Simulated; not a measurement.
# KLuSe2, a known structure type with other elements, at an estimated volume

```xyz
4
Lattice="3.9991 0.0000 0.0000 -1.9995 3.4633 0.0000 0.0000 -2.3089 7.6229" Properties=species:S:1:pos:R:3 pbc="T T T"
Se    0.0000    0.0000    5.3007
Se    1.9995    1.1544    2.3222
Lu    1.9995   -1.1544    3.8114
K     0.0000    0.0000    0.0000
```

Method: r2SCAN, no spin polarisation; PAW, plane waves to 500 eV, 8×8×8 Γ-centred mesh, fermi-dirac occupations (width 0.0535 eV), atoms fixed.

Problem. What is the character of the valence top and the conduction bottom?

Solution. Within 0.7 eV of the edges, the states project mainly on Se p (92 %) below the gap and on Lu d (71 %) above it.

Problem. Which element gives electrons and which takes them?

Solution. Bader charges in e: K +0.80, Lu +1.90, Se -1.35. In the mean Lu gives up most and Se takes most.

Problem. Describe some of the short contacts.

Solution. Se–Lu at 2.75 Å: least valence density 0.32 e/Å³ and ELF 0.25 there. K–Se at 3.27 Å: least valence density 0.08 e/Å³ and ELF 0.04 there, a closed-shell (ionic or weak) contact. These are pseudo-fields; inside the PAW spheres they differ from the all-electron ones.

Problem. Is there a gap, and of what kind?

Solution. The gap is 2.19 eV, indirect (the least direct gap found is 3.23 eV).

Problem. What does the stress say?

Solution. The pressure is 4.2 GPa (compression positive), so with the atoms held at these fractions the cell would first expand; the forces are large, so a full relaxation may end otherwise. The principal stresses 3.1, 4.8, 4.8 GPa differ, so its shape would change too.

Problem. Which atom feels the largest force, and which way?

Solution. The largest is on Se1 (and as large on other atoms): 0.80 eV/Å, components (0.00, 0.00, 0.80). It makes 123° with the line to a nearest neighbour, Lu3 at 2.75 Å.

Problem. Is it stable against the elements?

Solution. -1.96 eV an atom against the elements' usual phases (free molecules for gases, crystals otherwise, with no correction for O₂ or N₂), so it is bound against them; other compounds may still compete. Relaxing would lower it.

Origin: a known structure type with other elements, at an estimated volume, so it need not be a known compound.

Cost: the run behind this (4 atoms in its input) took 76 s on one thread (processor not recorded). The program was a development build.
